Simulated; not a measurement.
**BiSbPd2: distorted cells**

All numbers below come from DFT PBEsol, scalar-relativistic, plane waves, PAW.

Plane waves to 420 eV, a k mesh through Γ of 10×10×6 on the computed 4-atom cell and Gaussian smearing (0.10 eV); no spin polarisation.

Reference cell:

```yaml
crystal:
  lattice:
    - [4.19009, 0.00000, 0.00000]
    - [-2.09504, 3.62872, 0.00000]
    - [0.00000, 0.00000, 5.69250]
  atoms:
    - { symbol: Sb, position: [0.66667, 0.33333, 0.00000] }
    - { symbol: Bi, position: [0.00000, 0.00000, 0.50000] }
    - { symbol: Pd, position: [0.33333, 0.66667, 0.75651] }
    - { symbol: Pd, position: [0.33333, 0.66667, 0.24349] }
```

Each variant moves atoms of this cell by the vectors given, if any (Å), and then applies a symmetric strain (tensor components, Cartesian axes). The reference cell isn't relaxed at this level. Energies are per atom at zero smearing, counted from the lowest variant. Pressure is positive in compression.

1. strain (xx yy zz yz xz xy, %) 0.01 0.41 0.40 0.11 1.00 0.20; moves: Sb1 (-0.015, 0.029, 0.000); Bi2 (-0.025, -0.067, -0.032); Pd3 (-0.029, 0.021, 0.029); Pd4 (0.069, 0.016, 0.003)
2. strain (xx yy zz yz xz xy, %) 8.98 -1.36 6.29 -0.95 0.00 0.00; moves: Sb1 (0.000, -0.021, -0.081); Bi2 (0.000, -0.008, -0.001); Pd3 (0.000, -0.018, 0.067); Pd4 (0.000, 0.047, 0.015)
3. strain (xx yy zz yz xz xy, %) 2.68 6.13 0.59 2.69 -2.53 2.65; moves: Sb1 (-0.031, 0.004, -0.035); Bi2 (-0.038, 0.044, -0.032); Pd3 (0.056, -0.037, 0.053); Pd4 (0.013, -0.011, 0.013)
4. strain (xx yy zz yz xz xy, %) 5.76 1.14 2.07 -0.82 -1.43 4.00; moves: Sb1 (-0.021, -0.012, 0.021); Bi2 (0.072, 0.042, 0.006); Pd3 (0.008, 0.005, -0.038); Pd4 (-0.060, -0.035, 0.012)

| result | ΔE (meV/atom) | P (GPa) | largest force (eV/Å) |
| --- | --- | --- | --- |
| A | 91.4 | -8.34 | 0.62 |
| B | 98.8 | -8.66 | 0.71 |
| C | 0.0 | -2.88 | 0.55 |
| D | 161.0 | -11.12 | 0.38 |

Q: Which variant gave which result?

A: A is 4, B is 3, C is 1, D is 2. The pressure falls as the cell grows: from the smallest volume to the largest the variants are 1, 4, 3, 2.

Spin–orbit coupling is left out, which can shift energies with elements as heavy as these.

Time and hardware: 4 timed runs behind this (PBEsol single point; inputs of 4 atoms) took 28 to 51 s of wall time each, on one thread (processor not recorded). The program was a development build.
